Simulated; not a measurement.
ScSi (CsCl type), relaxed with PBEsol (plane waves, PAW): a = b = c = 3.2822 Å, α = β = γ = 90.00°.

| Property | Value |
|---|---|
| ΔH_f (eV/atom) | -0.48 |
| B₀ by P(V) fit (GPa) | 91.7 |

The same phase is relaxed and computed with PBE in the same code. What are the cell and these values now?

a = b = c = 3.320 Å, α = β = γ = 90.00°.

- ΔH_f (eV/atom): -0.41
- B₀ by P(V) fit (GPa): 85.6

Constructed cells (a structure type filled with these elements, in neither database checked): ScSi, CsCl type. Unstable at this level: ScSi, CsCl type with PBEsol. All cells were relaxed under the symmetry of their starts (and spin orders); stability against distortions was not tested throughout. Rows with no word on spin ran without spin polarisation.

Potentials: the earlier of the program's two PAW sets. The files were generated under PBE; for other functionals the program regenerates the frozen cores, and for LDA and PBEsol the local potential too.

The program is a plane-wave DFT code.

Formation energies count from the lowest solids of the elements computed at the same level, not from gases.
